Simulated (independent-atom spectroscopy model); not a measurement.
**HfO₂: calculated X-ray and electron spectroscopy data**

Density 9.68 g/cm³ (nominal value); formula mass 210 g/mol; mass fractions Hf 84.8 %, O 15.2 %.

**Photoelectron survey.** Peak areas are calculated for a homogeneous solid (computed cross sections, dipole angular factors, TPP-2M paths, tabulated binding energies of the elements, no chemical shifts). The TPP-2M gap parameter is 5.7 eV. Listed are full shells bound by more than 14 eV, with kinetic energy above 150 eV and area above 1 % of the strongest (a doublet is listed only if both partners pass the cuts on binding and kinetic energy, and then whole if its stronger partner passes 1 %); Auger lines and the 2s levels of N, O and F are left out, and shallow levels are bands in real solids.

Conditions: photon energy 1486.7 eV, 45° between source and analyser.

```
binding energy (eV)  assignment  relative intensity
               14.2    Hf 4f7/2                54.2
               15.9    Hf 4f5/2                42.7
               29.9    Hf 5p3/2                 8.3
               38.0    Hf 5p1/2                 3.8
               64.2       Hf 5s                 3.8
              211.5    Hf 4d5/2               100.0
              220.0    Hf 4d3/2                69.2
              380.7    Hf 4p3/2                48.3
              438.2    Hf 4p1/2                19.4
              532.0        O 1s                47.5
              538.0       Hf 4s                14.8
```

**Electron mean free paths.** Computed with TPP-2M (inelastic) and free-atom Dirac partial waves (elastic, transport); the effective attenuation length for overlayers is L = λ(1 − 0.738 ω) with albedo ω = λ/(λ + λ_tr). The TPP-2M gap parameter is 5.7 eV. Both formulas are extrapolated above 2 keV.

TPP-2M valence count per formula unit: 16; free-electron plasmon energy 24.7 eV.

```csv
energy (eV),inelastic λ (nm),elastic (nm),transport (nm),albedo,attenuation length (nm)
100,0.482,0.224,0.813,0.372,0.349
200,0.605,0.343,1.59,0.276,0.482
500,1.04,0.604,2.61,0.284,0.819
1200,1.94,0.997,5.48,0.261,1.57
1400,2.18,1.09,6.43,0.253,1.77
3620,4.62,1.94,20.5,0.184,3.99
4050,5.06,2.08,23.8,0.175,4.41
5000,6.02,2.36,31.6,0.160,5.31
```

**Electron-excited X-ray lines.** Calculated thin-foil intensities (RBEB ionisation, xraylib yields and rates) for an ideal detector. Only a fixed set of main lines is modelled (Kα, Kβ; from Sc Lℓ, Lη, Lα, Lβ1-4,6,15, Lγ1-3; from Gd Mα and Mβ, which are rough), and Siegbahn partners within 80 eV are merged at their weighted mean. Lines under 0.5 % are left out.

Conditions: 120 keV beam, spectrum up to 40 keV.

```tsv
energy (keV)	assignment	relative intensity
0.525	O Kα1,2	60.4
1.645	Hf Mα1,2	100.0
1.699	Hf Mβ	29.6
6.960	Hf Lℓ	2.3
7.893	Hf Lα1,2	50.3
8.139	Hf Lη	0.56
8.905	Hf Lβ4	4.0
9.023	Hf Lβ6	0.54
9.023	Hf Lβ1	21.3
9.163	Hf Lβ3	5.2
9.346	Hf Lβ2,15	8.7
10.516	Hf Lγ1	3.9
10.866	Hf Lγ2,3	2.3
```

**X-ray optical constants.** With n = 1 − δ + iβ, δ and β are computed by summing Henke factors over the formula unit; they are rough near edges. The attenuation length counts photoabsorption alone, and no critical angle is given where β exceeds 0.3 δ.

```
hν (eV)          δ          β  attenuation length (μm)  critical angle (°)
  91.84  5.101e-02  3.380e-02                   0.0318                   –
    120  3.111e-02  2.111e-02                   0.0390                   –
    197  1.373e-02  9.893e-03                   0.0506                   –
 1486.7  4.566e-04  1.025e-04                    0.647                1.73
   7520  2.790e-05  2.012e-06                     6.52               0.428
 8047.8  2.416e-05  1.576e-06                     7.78               0.398
12398.4  1.052e-05  1.391e-06                     5.72               0.263
17479.3  5.478e-06  4.014e-07                     14.1               0.190
22162.9  3.415e-06  1.674e-07                     26.6               0.150
```

The total electron density is 2.44 per Å³.

**Photon attenuation.** Computed as the mass-weighted sum of elemental attenuation coefficients from the Elam tables.

| hν (keV) | μ/ρ (cm²/g) | half-value layer (mm) | photo (%) | coherent (%) | incoherent (%) |
| --- | --- | --- | --- | --- | --- |
| 8.048 | 132.9 | 0.00539 | 96.6 | 3.4 | 0.0 |
| 17.48 | 73.50 | 0.00974 | 97.2 | 2.7 | 0.1 |
| 20 | 51.75 | 0.0138 | 96.6 | 3.2 | 0.2 |
| 24.3 | 30.98 | 0.0231 | 95.5 | 4.2 | 0.3 |
| 30 | 17.85 | 0.0401 | 93.9 | 5.5 | 0.6 |
| 72.1 | 8.166 | 0.0877 | 95.5 | 3.1 | 1.4 |
| 100 | 3.545 | 0.202 | 92.7 | 4.2 | 3.1 |
| 150 | 1.273 | 0.562 | 86.2 | 5.7 | 8.1 |
| 157 | 1.138 | 0.629 | 85.2 | 5.9 | 9.0 |
| 300 | 0.2753 | 2.60 | 61.3 | 7.4 | 31.2 |

**X-ray fluorescence.** Simulated primary fluorescence of a thick homogeneous sample (Sherman equation, xraylib cascade cross sections); no secondary enhancement or detector response. Only a fixed set of main lines is modelled (Kα, Kβ; from Sc Lℓ, Lη, Lα, Lβ1-4,6,15, Lγ1-3; from Gd Mα and Mβ, which are rough), and Siegbahn partners within 80 eV are merged at their weighted mean. Lines under 1 keV or 0.3 % are left out.

Conditions: 30 keV photons, incidence 60°, take-off 40° from the surface.

```tsv
energy (keV)	assignment	relative intensity	depth (μm)
1.645	Hf Mα1,2	2.4	0.54
1.699	Hf Mβ	0.41	0.28
6.960	Hf Lℓ	3.4	3.2
7.893	Hf Lα1,2	100.0	4.3
8.139	Hf Lη	1.9	4.7
8.905	Hf Lβ4	21.6	5.7
9.023	Hf Lβ6	1.5	5.9
9.023	Hf Lβ1	89.2	5.9
9.163	Hf Lβ3	29.6	6.1
9.346	Hf Lβ2,15	25.5	6.4
10.516	Hf Lγ1	9.9	3.6
10.866	Hf Lγ2,3	6.3	2.9
```

The depth is the 1/e sampling depth of each line in this geometry.

**Electron mean free paths.** Computed with TPP-2M (inelastic) and free-atom Dirac partial waves (elastic, transport); the effective attenuation length for overlayers is L = λ(1 − 0.738 ω) with albedo ω = λ/(λ + λ_tr). The TPP-2M gap parameter is 5.7 eV. Both formulas are extrapolated above 2 keV.

TPP-2M valence count per formula unit: 16; free-electron plasmon energy 24.7 eV.

| energy (eV) | inelastic λ (nm) | elastic (nm) | transport (nm) | albedo | attenuation length (nm) |
| --- | --- | --- | --- | --- | --- |
| 100 | 0.482 | 0.224 | 0.813 | 0.372 | 0.349 |
| 186 | 0.585 | 0.328 | 1.49 | 0.283 | 0.463 |
| 531 | 1.08 | 0.625 | 2.73 | 0.283 | 0.853 |
| 700 | 1.31 | 0.732 | 3.31 | 0.283 | 1.03 |
| 1000 | 1.69 | 0.896 | 4.53 | 0.272 | 1.35 |
| 1200 | 1.94 | 0.997 | 5.48 | 0.261 | 1.57 |
| 3000 | 3.97 | 1.73 | 16.0 | 0.199 | 3.39 |
| 5000 | 6.02 | 2.36 | 31.6 | 0.160 | 5.31 |

**Core-loss edges.** Calculated core-loss signals from Born partial cross sections, each subshell integrated from its own tabulated edge; fine structure, white lines and giant resonances are missing. Listed are K, p, d and f edges from 35 to 3200 eV; where a pair is split by more than 0.35 of the window only the lower edge is given, and overlap of windows is ignored.

Conditions: 300 keV beam, collection semi-angle 50 mrad, window 200 eV.

```tsv
edge (eV)	assignment	relative intensity	cross section (b)
38	Hf O2	100.0	64800
212	Hf N4,5	20.4	13200
381	Hf N2,3	5.8	3790
532	O K	9.1	2940
1662	Hf M4,5	2.9	1910
2107	Hf M3	0.40	258
```
